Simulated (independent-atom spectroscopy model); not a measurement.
## Microprobe k-ratios of Na₆NiO₄

Material: Na₆NiO₄, density 3.067 g/cm³ (from a DFT-relaxed cell). Simulated microprobe data: single-scattering Monte Carlo (8000 tracks, Dirac elastic cross sections, Joy-Luo stopping), k-ratios against notional pure-element standards, absorption on the way out, no fluorescence or Coster-Kronig feeding. H to Be give no line. Absorption of lines under 1 keV comes from tables that are poor there, so their k-ratios are uncertain by tens of per cent; lines near an edge of the matrix are ill-defined too.

Input settings:

```yaml
task: "epma"
elements: ["Na", "Ni", "O"]
counts: [6, 1, 4]
density: 3.067   # g/cm^3
beam_energy: 25.0   # keV
take_off_angle: 40   # deg
```

Beam 25 keV at normal incidence, take-off angle 40°.

```csv
line,mass share (%),k-ratio,k / mass fraction,escaping fraction,mean depth (nm)
Na Kα,52.9,0.141,0.27,0.17,1600
Ni Kα,22.5,0.206,0.92,0.98,1200
O Kα,24.6,0.134,0.55,0.20,1600
```

Run: 0.60 s of CPU time on 1 thread of Intel(R) Xeon(R) Processor @ 2.60GHz (shared host), peak memory 0.87 GiB. The time includes the standards where they had not yet been cached.
